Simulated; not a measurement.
Polymorphs of Te, each relaxed with plane-wave PAW LDA:

A: Pm-3m
a = b = c = 3.131 Å, α = β = γ = 90.00°

```
atom  site  symmetry       x       y       z
----  ----  --------  ------  ------  ------
Te      1b      m-3m  0.5000  0.5000  0.5000
```

B: trigonal Se type (P3_121)
a = b = 4.279 Å, c = 5.928 Å, α = β = 90.00°, γ = 120.00°

```tsv
atom	site	symmetry	x	y	z
Te	3a	.2.	0.7139	0.7139	0.0000
```

Question: Rank these by energy per atom at 0 K (lowest first), as LDA gives it.

Answer: B (+0 meV/atom), A (+18 meV/atom)

Typed or built starts, not in the databases checked: A. Not the usual ambient phase: A. Weakly bound layers, chains or molecules computed without a dispersion correction, so cells and soft constants are ill determined: B. All cells were relaxed under the symmetry of their starts (and spin orders); stability against distortions was not tested throughout. Spin–orbit coupling is left out wherever it is not named.

Energies hold the estimated change up to a 700 eV cutoff; steps of a few meV lie near the error of the meshes.

Potentials: the earlier of the program's two PAW sets. The files were generated under PBE; for other functionals the program regenerates the frozen cores, and for LDA and PBEsol the local potential too.
